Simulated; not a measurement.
A short materials screen. The figure of merit zT = S²σT/(κ_e + κ_L) asks for a large power factor and a small lattice thermal conductivity.

The yardstick is GaAs. p-type doping of 1e20 cm⁻³, T = 300 K, cubic crystals. Assumed for all rows: τ = 5 fs, κ_L = 3 times the amorphous limit, Lorenz number 2.0×10⁻⁸ WΩ/K².

Computed with a plane-wave PAW program. gap, Seebeck coefficient, power factor at 10 fs: r²SCAN, rigid bands, constant relaxation time, 300 K; conductivity mass, dilute limit: r²SCAN, conductivity mass at 300 K from full bands, harmonic mean over directions; summed sound speed, volume per atom: r²SCAN, elastic tensor and relaxed cell. Band-transport values of all rows: cell and atoms relaxed with PBEsol.

Runs started from generated or typed cells of the structure named: GaAs (for some of its values); YN (for some of its values); Si (for some of its values); 3C-SiC (for some of its values); CdSe (for some of its values); ZnSe (for some of its values); CdS (for some of its values); GaN (for some of its values). Spin–orbit coupling is left out unless named; in separate runs it moves the gap by GaAs −0.10 eV (r²SCAN), CdSe −0.12 eV (r²SCAN), ZnSe −0.12 eV (r²SCAN); it moves the gap of YN, CdS, GaN by under 0.05 eV.

The figures follow from the printed values by these rules: power factor = value at 10 fs × τ/10 fs; σ = power factor/S²; κ = 3 × 0.5567 (v_l + 2v_t)/V^(2/3) + LσT, with LσT = 6.0×10⁻⁴ σ; zT = 0.03 × power factor/κ in these units.

| crystal | E_g (eV) | S (μV/K) | power factor at 10 fs (μW/(cm·K²)) | conductivity mass, dilute limit (mₑ) | v_l + 2v_t (km/s) | V (Å³/atom) | power factor (μW/(cm·K²)) | σ (S/cm) | κ total (W/(m·K)) | zT |
|---|---|---|---|---|---|---|---|---|---|---|
| GaAs (zinc blende), reference | 1.00 | 141 | 15.1 | 0.37 | 11.1 | 22.74 | 7.550 | 380 | 2.538 | 0.089 |
| YN (rock salt) | 0.54 | 149 | 12.0 | 0.51 | 17.1 | 14.67 | 6.000 | 270 | 3.203 | 0.056 |
| Si (diamond type) | 0.76 | 135 | 15.9 | 0.31 | 19.9 | 20.17 | 7.950 | 436.2 | 4.747 | 0.050 |
| 3C-SiC | 1.71 | 242 | 24.8 | 0.66 | 28.3 | 10.33 | 12.40 | 211.7 | 10.092 | 0.037 |
| CdSe (zinc blende) | 1.10 | 198 | 14.6 | 0.75 | 6.9 | 28.84 | 7.300 | 186.2 | 1.337 | 0.16 |
| ZnSe (zinc blende) | 1.94 | 190 | 15.6 | 0.65 | 9.3 | 22.73 | 7.800 | 216.1 | 2.065 | 0.11 |
| Na2S (anti-fluorite) | 3.10 | 402 | 15.6 | 2.9 | 12.0 | 23.00 | 7.800 | 48.27 | 2.507 | 0.093 |
| CdS (zinc blende) | 1.61 | 211 | 14.6 | 0.85 | 8.0 | 25.38 | 7.300 | 164.0 | 1.645 | 0.13 |
| GaN (zinc blende) | 2.17 | 239 | 17.2 | 0.93 | 16.1 | 11.37 | 8.600 | 150.6 | 5.408 | 0.048 |

Question: Check the column «κ total (W/(m·K))» against the rules: one row is wrong, and what depends on it inherits the slip. Find and correct it.

Answer: The row of YN shows 3.203. From its own inputs, κ = 3 × 0.5567 × 17.1/14.67^(2/3) + 6.0×10⁻⁴ × 270 = 4.928 W/(m·K). Carried on: zT = 0.03 × 6.000/4.928 = 0.037. The other rows agree with the rules.

With the correction: Ranking by zT, highest first: CdSe (0.16 ± 0.028) ≈ CdS (0.13 ± 0.023) ≈ ZnSe (0.11 ± 0.020) ≈ Na2S (0.093 ± 0.017) ≈ GaAs (0.089 ± 0.015), Si (0.050 ± 0.0088) ≈ GaN (0.048 ± 0.0086), YN (0.037 ± 0.0066) ≈ 3C-SiC (0.037 ± 0.0067). The ± follows from allowances picked for this note (Seebeck coefficient 5 %, power factor at 10 fs 15 %, summed sound speed 3 %, volume per atom 1 %, 10 % for the model), carried to first order and added in quadrature; ≈ joins neighbours closer than their two ± added in quadrature. At the edge of that rule, so that a last digit could turn the call: GaN and YN. 2 of the 8 others clearly beat the reference on this figure.

τ and κ_L are assumptions, so zT ranks band structures and softness and predicts no measured value: such a κ_L supposes heavy alloying or nanostructuring, and stiff single crystals conduct many times more. Whether the doping can be reached is untested. Where several phases of a formula are at hand, those over 0.1 eV/atom above the lowest were not drawn (by r²SCAN where it compared them, else by the largest value; a layered or molecular lowest phase counts only with a dispersion term); other phases could lie lower still. The rows are a sample and no shortlist: familiar crystals first, some related and some not, whatever their agreement with measurement; tables with many equal figures were not kept. Limits of the draw: cubic crystals, gap of 0.15 to 3.5 eV, |S| over 40 μV/K, heavy elements only with spin–orbit coupling; no unfamiliar magnets, and cubic perovskites only if shown or known to be stable. As a rule kept out of such tables: 4f compounds, open-shell compounds run without a Hubbard term, cells found unstable in the tests at hand, cells close to a higher symmetry, and runs set to a pressure or over 12 % in volume from the crystal's fullest run.
